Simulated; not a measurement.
## Ga3Sn: what symmetry allows forces and stress to be

```yaml
crystal:
  lattice:
    - [-2.23363, 2.23363, 3.82988]
    - [2.23363, -2.23363, 3.82988]
    - [2.23363, 2.23363, -3.82988]
  atoms:
    - { symbol: Ga, position: [0.74622, 0.24622, 0.50000] }
    - { symbol: Ga, position: [0.24622, 0.74622, 0.50000] }
    - { symbol: Ga, position: [0.50365, 0.50365, 0.00000] }
    - { symbol: Sn, position: [0.00391, 0.00391, 0.00000] }
```

These are results of DFT PBEsol, scalar-relativistic, plane waves, PAW, not measurements.

Cutoff 420 eV; k points 14×14×14 on the computed 4-atom cell (Γ-centred); Gaussian smearing, width 0.10 eV; no spin polarisation.

This distorted cell has space group I4mm, with 8 operations.

Problem. Without a calculation: in which directions can each atom feel a force?

Solution. A force must be left unchanged by every operation that keeps its atom in place, so it lies in the space that those operations leave fixed. Atoms that the group maps onto each other feel forces of one size.
| atom | site symmetry | operations at the site | equivalent to atom | allowed force (Cartesian) |
| --- | --- | --- | --- | --- |
| Ga1 | 2mm. | 4 | 1 | along (0.00, 0.00, 1.00) |
| Ga2 | 2mm. | 4 | 1 | along (0.00, 0.00, 1.00) |
| Ga3 | 4mm | 8 | 3 | along (0.00, 0.00, 1.00) |
| Sn4 | 4mm | 8 | 4 | along (0.00, 0.00, 1.00) |

That leaves 3 independent force components of 12, tied by 1 condition that the forces sum to zero, so 2 remain. A relaxation in this cell that keeps the symmetry moves the atoms in these directions alone.

Problem. And the stress tensor?

Solution. It must be invariant under the point group, which leaves 2 independent components: yz, xz, xy vanish; xx = yy.

Problem. Do the computed values obey this?

Solution. Yes. Forces (eV/Å):
```
Ga1  0.000  0.000  0.219
Ga2  0.000  0.000  0.219
Ga3  0.000  0.000 -0.142
Sn4  0.000  0.000 -0.295
```

Stress (GPa, compression positive, xx yy zz yz xz xy): 3.65 3.65 3.75 0.00 0.00 0.00. The program imposes the same operations on density, forces and stress, so this confirms the analysis and is no independent test of the calculation.

Time and hardware: the PBEsol single point behind this (4 atoms in its input) took 98 s on one thread (processor not recorded). Launch command: `dft run input.yaml --threads 1 --pin off --max-ram 1331MiB --backend cpu --events-out ev --progress --plain --runs-dir out`. The program was a development build.
